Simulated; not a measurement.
Values for one crystal, relaxed and computed with plane-wave PAW PBE; other levels are named.

```yaml
volume_per_atom: 12.80 Å³
band_gap: 1.52 eV (direct)
hole_effective_mass: 0.17 along z (mₑ)
Formation energy from the elements (no fitted shifts): -606 meV/atom
conduction_band_minimum: at Γ
electron_effective_mass: 0.18, 0.22, 0.23 mₑ (principal values)
valence_band_maximum: at Γ
```

Pick the material that matches.
(A) ScGa3N4, C2 (Pearson symbol mS64)
(B) AlN, zinc blende
(C) YN, rock salt
(D) AlN, rock salt

A, ScGa3N4, C2 (Pearson symbol mS64)

The start of the workflow was typed in or built on a structure type; neither database checked (COD, Materials Project) lists it. Whether it is the stable phase at ambient conditions was not checked. The cell was relaxed with PBE under the symmetry of its start; whether a distortion lowers the energy is not shown. No spin polarisation was allowed. The volume moved by 15 % from the start of the relaxation. The references are the lowest solids computed at this level, not always the standard phases (solids in place of the gases). Scalar-relativistic: spin–orbit coupling is off unless named, which matters more the heavier the elements.

Potentials: the later of the program's two PAW sets.
